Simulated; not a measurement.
**Two states of FeAs**

```
CELL_PARAMETERS angstrom
5.23117 2.61559 2.61559
2.61559 5.23117 2.61559
2.61559 2.61559 5.23117
ATOMIC_POSITIONS crystal
Fe 0.00000 0.00000 0.00000
Fe 0.50000 0.50000 0.50000
As 0.25000 0.25000 0.25000
As 0.75000 0.75000 0.75000
```

Method: PBEsol, with U_eff = 6.78 eV on Fe d (all-electron-ortho-atomic projectors); PAW, plane waves to 420 eV, 6×6×6 Γ-centred mesh, fermi-dirac occupations (width 0.0338 eV), atoms fixed.

State A: Fe1 up, Fe2 down (collinear spin). State B: Fe1 up, Fe2 up (collinear spin).

Task: Compare the two self-consistent states.

Result: State B is lower by 96.8 meV an atom at zero smearing; in free energy at this smearing B lies -96.1 meV an atom from A.

| state | free energy (meV/atom) | largest moment in a small sphere (μB) | net moment (μB/cell) | gap on mesh (eV) | pressure (GPa) | largest force (eV/Å) |
| --- | --- | --- | --- | --- | --- | --- |
| A | 96.1 | 3.24 | 0.00 | metal | 0.6 | 0.00 |
| B | 0.0 | 3.43 | 6.35 | metal | 1.2 | 0.17 |

Origin: a known structure type with other elements, at an estimated volume, so it need not be a known compound. Caveats: the state breaks the symmetry of the cell; the k mesh is coarse if the cell is a metal.

Cost: of two timed runs behind this (inputs of 4 atoms), the shorter took 2.8 min of wall time and the longer 6.5 min, on one thread of Arm Neoverse V1. Launch command: `dft run input.yaml --threads 1 --pin off --max-ram 2560MiB --backend cpu --events-out ev --progress --plain --runs-dir out`. The hosts were shared, and the program was a development build.
